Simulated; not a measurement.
RbTcO4:
```cif
data_O16Rb4Tc4
_chemical_formula_sum 'Rb4 Tc4 O16'
_space_group_name_H-M_alt 'I41/a :1'
_space_group_IT_number 88
_space_group_name_Hall 'I 4bw -1bw'
_cell_length_a 5.68374
_cell_length_b 5.68374
_cell_length_c 12.53772
_cell_angle_alpha 90.000
_cell_angle_beta 90.000
_cell_angle_gamma 90.000
loop_
_space_group_symop_operation_xyz
  'x, y, z'
  '-y, x+1/2, z+1/4'
  '-x+1/2, -y+1/2, z+1/2'
  'y+1/2, -x, z+3/4'
  '-x, -y+1/2, -z+1/4'
  'y, -x, -z'
  'x+1/2, y, -z+3/4'
  '-y+1/2, x+1/2, -z+1/2'
  'x+1/2, y+1/2, z+1/2'
  '-y+1/2, x, z+3/4'
  '-x, -y, z'
  'y, -x+1/2, z+1/4'
  '-x+1/2, -y, -z+3/4'
  'y+1/2, -x+1/2, -z+1/2'
  'x, y+1/2, -z+1/4'
  '-y, x, -z'
loop_
_atom_site_label
_atom_site_type_symbol
_atom_site_symmetry_multiplicity
_atom_site_Wyckoff_symbol
_atom_site_fract_x
_atom_site_fract_y
_atom_site_fract_z
_atom_site_occupancy
Rb1 Rb 4 a 0.00000 0.00000 0.00000 1
Tc1 Tc 4 b 0.00000 0.00000 0.50000 1
O1 O 16 f 0.28704 0.37501 0.07798 1
```
(The calculation used a cell of 12 atoms; values per cell refer to that cell.)

Relaxed at zero pressure with plane-wave PAW LDA.

### Question
The volume is raised by 9 % and shape and atoms relax at that volume. What pressure results, and how do the axes share the change?

### Answer
-2.0 GPa; a 2.7 %, b 2.7 %, c 3.3 %; the energy rises by 10 meV/atom.

### Question
The gap sampled on the k-mesh is 3.44 eV before. And after?

### Answer
3.53 eV.

### Question
Give the new structure.

### Answer

Space group I4₁/a, origin choice 1 (No. 88); a = 5.838 Å, b = 5.838 Å, c = 12.955 Å, α = 90.00°, β = 90.00°, γ = 90.00°

| atom | site | symmetry | x | y | z |
|---|---|---|---|---|---|
| Rb | 4a | -4.. | 0.0000 | 0.0000 | 0.0000 |
| Tc | 4b | -4.. | 0.0000 | 0.0000 | 0.5000 |
| O | 16f | 1 | 0.2887 | 0.3846 | 0.0755 |

The phase is kept; no other phase was compared at this pressure.

Space group I4_1/a. The workflow started from a Materials Project entry (that database holds measured and hypothetical structures alike); the Crystallography Open Database copy checked does not list it. Its standing as an ambient phase is unchecked. The LDA relaxation kept the symmetry of its start; whether a distortion lowers the energy is not shown. No spin polarisation was allowed. Spin–orbit coupling is left out wherever it is not named.

Potentials: the later of the program's two PAW sets.
